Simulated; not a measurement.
ScPd (CsCl type), relaxed with r²SCAN (plane waves, PAW): a = b = c = 3.295 Å, α = β = γ = 90.00°.

| Property | Value |
|---|---|
| ΔH_f (eV/atom) | -0.93 |

The same phase is relaxed and computed with PBEsol in the same code. What are the cell and these values now?

a = b = c = 3.267 Å, α = β = γ = 90.00°.

ΔH_f (eV/atom): -0.89

Standing as an ambient phase not checked: ScPd, CsCl type. All cells were relaxed under the symmetry of their starts (and spin orders); stability against distortions was not tested throughout. Rows with no word on spin ran without spin polarisation. Scalar-relativistic: spin–orbit coupling is off unless named, which matters more the heavier the elements.

Potentials: the later of the program's two PAW sets.

The program is a plane-wave DFT code.

Formation energies count from the lowest solids of the elements computed at the same level, not from gases.
